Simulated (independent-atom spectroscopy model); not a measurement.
## Sm₂BeGa₂O₇: ion backscattering

Material: Sm₂BeGa₂O₇, density 6.078 g/cm³ (from a DFT-relaxed cell). Simulated ion backscattering from a thin film (Rutherford cross sections with L'Ecuyer screening, mean atomic weights, no energy loss or resonances); ideal resolution, and atoms about as light as the ion give no peak.

Conditions: 2 MeV ⁴He ions, scattering angle 160°.

```tsv
energy (keV)	assignment	relative intensity	kinematic factor	cross section (b/sr)
313	Be	0.14	0.1564	0.0145
742	O	5.2	0.3708	0.0780
1600	Ga	25.1	0.8001	1.31
1804	Sm	100.0	0.9019	5.22
```

Problem. How do the shares of the listed intensity compare with the atomic fractions?

Solution. Sm: 76.7 % of the intensity, 16.7 % of the atoms; Ga: 19.2 % of the intensity, 16.7 % of the atoms; O: 4.0 % of the intensity, 58.3 % of the atoms; Be: 0.1 % of the intensity, 8.3 % of the atoms. The Rutherford cross section grows roughly as Z².
